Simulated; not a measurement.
CaF₂ in space group P6_3/mmc (No. 194; Ca on 2c, F on 4f) under volume change, DFT-PBEsol with PAW potentials, shape and atoms relaxed at each volume.

```
V (Å³/atom)  E − E(relaxed) (meV/atom)  P (GPa)  gap on the k-mesh (eV)
-----------  -------------------------  -------  ----------------------
12.428                               …        …                       …
12.838                               …        …                       …
13.247                             3.1     2.46                    5.25
13.657                             0.0     0.00                    5.14
14.067                             2.7    -2.07                    5.03
14.476                            10.3    -3.80                    4.92
14.886                            21.8    -5.20                    4.80
```

Question: Complete the blanks.

Answer: 
- 12.428, E − E(relaxed) (meV/atom): 30.8
- 12.428, P (GPa): 8.75
- 12.428, gap on the k-mesh (eV): 5.51
- 12.838, E − E(relaxed) (meV/atom): 12.9
- 12.838, P (GPa): 5.34
- 12.838, gap on the k-mesh (eV): 5.38

Question: What does a third-order Birch–Murnaghan fit give for V₀, B₀ and B′?

Answer: V₀ = 13.66 Å³/atom, B₀ = 74.3 GPa, B′ = 4.7.

Question: How does the gap respond to pressure on average, from a straight-line fit against ln V over all seven volumes?

Answer: dE_g/d ln V ≈ -3.9 eV, so dE_g/dP ≈ −(dE_g/d ln V)/B₀ ≈ 52 meV/GPa (for the gap sampled on this mesh). The slope against ln V is somewhat smaller in size close to equilibrium.

The start of the workflow was typed in or built on a structure type; neither database checked (COD, Materials Project) lists it. It is not the phase usual at ambient conditions (space group No. 225). The cell was relaxed with PBEsol under the symmetry of its start; whether a distortion lowers the energy is not shown.

Potentials: the earlier of the program's two PAW sets. The files were generated under PBE; for other functionals the program regenerates the frozen cores, and for LDA and PBEsol the local potential too.
